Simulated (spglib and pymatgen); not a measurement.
Space group P-3m1 (No. 164); a = b = 4.0620 Å, c = 5.4091 Å, α = β = 90.00°, γ = 120.00°

```
atom  site  symmetry       x       y       z
----  ----  --------  ------  ------  ------
Ba      1a      -3m.  0.0000  0.0000  0.0000
Si      2d       3m.  0.3333  0.6667  0.4358
```

Describe the stacking of atomic layers parallel to (012) and the surface mesh of an ideal cut.

Surface mesh 4.062 Å × 8.875 Å, angle 90.0°, area 36.05 Å². The stacking repeats (up to a lateral shift) every 2.144 Å. Layers (atoms within 0.1 Å grouped), per mesh:

```
layer  height (Å)  atoms  gap to next (Å)
-----  ----------  -----  ---------------
1            0.00     Si             0.16
2            0.16     Si             0.99
3            1.15     Ba             0.99
```

Structure: Materials Project mp-7655, relaxed with DFT. (spglib and pymatgen; tolerance 0.01 Å.)
